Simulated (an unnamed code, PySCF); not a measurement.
Name substances whose values fall in all of these windows: highest occupied level -8.5 to -6.1 eV (PBE/def2-TZVPD, PySCF); atomisation energy De 190 to 290 kcal/mol (CCSD(T)/CBS(def2-TZVPPD,def2-QZVPPD), the unnamed code); orbital gap 3.2 to 4.7 eV (PBE/def2-TZVPD, PySCF).

This is not unique; one that fits is 

| substance | highest occupied level | atomisation energy De | orbital gap | conditions |
|---|---|---|---|---|
| F2Sn (SMILES [F][Sn][F]) | -7.60 eV | 244.4 kcal/mol | 4.02 eV | gas phase, geometry B3LYP-D3(BJ)/def2-TZVP; geometry B3LYP-D3(BJ)/def2-TZVP (unnamed code). Frozen core, no spin-orbit coupling |

Stability and synthesis are not judged here.
